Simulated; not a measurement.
## ZnGe3: distorted cells

These are results of DFT PBE, scalar-relativistic, plane waves, PAW, not measurements.

Cutoff 420 eV; k points 10×10×10 on the computed 4-atom cell (Γ-centred); Gaussian smearing, width 0.10 eV; no spin polarisation.

Reference cell:

```xyz
4
Lattice="4.2224 0.0000 0.0000 0.0000 4.2224 0.0000 0.0000 0.0000 4.2224" Properties=species:S:1:pos:R:3 pbc="T T T"
Zn    0.0000    0.0000    0.0000
Ge    0.0000    2.1112    2.1112
Ge    2.1112    0.0000    2.1112
Ge    2.1112    2.1112    0.0000
```

Each variant moves atoms of this cell by the vectors given, if any (Å), and then applies a symmetric strain (tensor components, Cartesian axes). The reference cell isn't relaxed at this level. Energies are per atom at zero smearing, counted from the lowest variant. Pressure is positive in compression.

1. strain (xx yy zz yz xz xy, %) -0.97 -0.97 -0.97 0.00 0.00 0.00
2. strain (xx yy zz yz xz xy, %) 0.89 0.89 0.89 0.00 0.00 0.00
3. strain (xx yy zz yz xz xy, %) 1.08 -4.92 1.08 0.00 0.00 0.00; moves: Ge2 (0.000, -0.085, 0.000); Ge4 (0.000, 0.085, 0.000)
4. strain (xx yy zz yz xz xy, %) -1.17 -1.17 -1.17 0.00 0.00 0.00

| variant | ΔE (meV/atom) | P (GPa) | largest force (eV/Å) | space group |
| --- | --- | --- | --- | --- |
| 1 | 0.0 | 1.36 | 0.00 | Pm-3m |
| 2 | 3.4 | -2.19 | 0.00 | Pm-3m |
| 3 | 0.8 | 1.47 | 0.02 | P-4m2 |
| 4 | 1.0 | 1.79 | 0.00 | Pm-3m |

Run times: 4 timed runs behind this (PBE single point; inputs of 4 atoms) took 14 to 43 s of wall time each, on one thread (processor not recorded). Launch command: `dft run input.yaml --threads 1 --pin off --max-ram 1331MiB --backend cpu --events-out ev --progress --plain --runs-dir out`. The program was a development build.
